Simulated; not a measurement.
Si$_{2}$Ni (fluorite or antifluorite type), relaxed and computed with several functionals (plane waves, PAW). Much of their spread follows the volume that each gives.

```tsv
functional	V (Å³/atom)	B₀ by P(V) fit (GPa)
PBEsol	13.04	159
LDA	12.75	?
PBE	13.45	143
r²SCAN	13.03	162
```

Q: Fit a straight line to ln B₀ against ln V and predict the withheld value.

A: Least squares on the 3 shown rows: ln B₀ = -3.69 × ln V + (14.553), with a scatter of 0.6 %. For LDA this gives 174. The run itself gave 166, a miss of 4.8 % of that. The small scatter is no measure of the error to expect here: two of the three rows have nearly the same volume, so the slope rests on little more than two points, and LDA's volume lies outside their range.

All cells were relaxed under the symmetry of their starts (and spin orders); stability against distortions was not tested throughout. Named crystals with no word on spin ran without spin polarisation.

Potentials: the earlier of the program's two PAW sets. The files were generated under PBE; for other functionals the program regenerates the frozen cores, and for LDA and PBEsol the local potential too.

The program is a plane-wave DFT code.
